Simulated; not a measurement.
BaF₂ (space group Pnma)

```yaml
crystal:
  lattice:
    - [6.51816, 0.00000, 0.00000]
    - [0.00000, 3.93165, 0.00000]
    - [0.00000, 0.00000, 7.76065]
  atoms:
    - { symbol: Ba, position: [0.24988, 0.75000, 0.11795] }
    - { symbol: Ba, position: [0.75012, 0.25000, 0.88205] }
    - { symbol: Ba, position: [0.25012, 0.25000, 0.61795] }
    - { symbol: Ba, position: [0.74988, 0.75000, 0.38205] }
    - { symbol: F, position: [0.03304, 0.25000, 0.32950] }
    - { symbol: F, position: [0.96696, 0.75000, 0.67050] }
    - { symbol: F, position: [0.46696, 0.75000, 0.82950] }
    - { symbol: F, position: [0.53304, 0.25000, 0.17050] }
    - { symbol: F, position: [0.64153, 0.25000, 0.56803] }
    - { symbol: F, position: [0.35847, 0.75000, 0.43197] }
    - { symbol: F, position: [0.85847, 0.75000, 0.06803] }
    - { symbol: F, position: [0.14153, 0.25000, 0.93197] }
```

A phonon eigenvector at Γ is frozen into this cell: atom i moves by Q times the vector below, so Q is the largest atomic displacement, in Å. The cell is held.

```csv
atom,x,y,z
Ba1,0.000,0.081,0.000
Ba2,0.000,-0.081,0.000
Ba3,0.000,0.081,0.000
Ba4,0.000,-0.081,0.000
F5,0.000,-0.016,0.000
F6,0.000,0.016,0.000
F7,0.000,-0.016,0.000
F8,0.000,0.016,0.000
F9,0.000,1.000,0.000
F10,0.000,-1.000,0.000
F11,0.000,1.000,0.000
F12,0.000,-1.000,0.000
```

These are LDA (plane waves to 420 eV, PAW, scalar-relativistic) values and carry that method's errors. k mesh 4×7×4 (Γ-centred), Fermi-Dirac smearing 0.05 eV. E stands for the smeared free energy. BaF2 was relaxed with its symmetry unable to fall. This structure of BaF2 comes from the Materials Project and wasn't matched to a measured cell, so whether it has been observed is unchecked; the measured ambient cells at hand have space group No. 225. The zero of ΔE is the undisplaced structure.

```json
[
 {"Q (Å)": "-0.180", "ΔE (meV/cell)": "370"},
 {"Q (Å)": "-0.150", "ΔE (meV/cell)": "256"},
 {"Q (Å)": "-0.120", "ΔE (meV/cell)": "163"},
 {"Q (Å)": "-0.090", "ΔE (meV/cell)": "withheld"},
 {"Q (Å)": "-0.060", "ΔE (meV/cell)": "41"},
 {"Q (Å)": "-0.030", "ΔE (meV/cell)": "10"},
 {"Q (Å)": "0.000", "ΔE (meV/cell)": "0"},
 {"Q (Å)": "0.030", "ΔE (meV/cell)": "10"},
 {"Q (Å)": "0.060", "ΔE (meV/cell)": "41"},
 {"Q (Å)": "0.090", "ΔE (meV/cell)": "withheld"},
 {"Q (Å)": "0.120", "ΔE (meV/cell)": "163"},
 {"Q (Å)": "0.150", "ΔE (meV/cell)": "256"},
 {"Q (Å)": "0.180", "ΔE (meV/cell)": "370"}
]
```

Q: Fit an even polynomial form (powers 2, 4) to the given rows and predict ΔE at Q = 0.090.

A: Least squares on the 11 given rows: ΔE = (11270)·Q² + (4728)·Q⁴, in meV/cell with Q in Å; root-mean-square residual 0.2 meV/cell. At 0.090 the fit gives 92 meV/cell; the calculation gives 92 meV/cell, the same to the digits shown. The quadratic term alone would give 91 meV/cell.

(A displaced cell: forces are minus the slopes of the energy, force constants its curvatures, and phonons follow from these.)
